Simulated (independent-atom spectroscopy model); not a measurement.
# X-ray reflectivity of Nb₂O₅ / MgO

Calculated: specular X-ray reflectivity by Parratt recursion with Névot-Croce roughness and Henke factors; no beam divergence or background; θ is the grazing angle of incidence, not 2θ. Photon energy 8047.8 eV; layers from the top.

```csv
layer,density (g/cm³),thickness (nm),roughness of its top (nm)
Nb₂O₅,4.34,33.3,0.31
MgO,3.58,substrate,0.49
```

```
θ (°)  log₁₀ R
 0.08    -0.01
 0.11    -0.02
 0.14    -0.02
 0.17    -0.03
  0.2    -0.04
 0.23    -0.05
 0.26    -0.07
 0.29    -0.24
 0.32    -0.90
 0.35    -1.02
 0.38    -1.38
 0.41    -1.60
 0.44    -1.63
 0.47    -1.86
  0.5    -2.09
 0.53    -2.09
 0.56    -2.17
 0.59    -2.39
 0.62    -2.52
 0.65    -2.50
 0.68    -2.57
 0.71    -2.77
 0.74    -2.87
 0.77    -2.84
  0.8    -2.89
 0.83    -3.06
 0.86    -3.18
 0.89    -3.14
 0.92    -3.16
 0.95    -3.31
 0.98    -3.44
 1.01    -3.41
 1.04    -3.41
 1.07    -3.52
  1.1    -3.66
 1.13    -3.66
 1.16    -3.63
 1.19    -3.71
 1.22    -3.86
 1.25    -3.90
 1.28    -3.85
 1.31    -3.89
 1.34    -4.02
 1.37    -4.10
  1.4    -4.07
 1.43    -4.07
 1.46    -4.17
 1.49    -4.28
 1.52    -4.27
 1.55    -4.24
```

The reflectivity stays below one half from 0.32° on. Away from its ends the grid shows 8 minima deeper than 0.02 in log₁₀ R, and log₁₀ R is -4.2 at 1.55°.
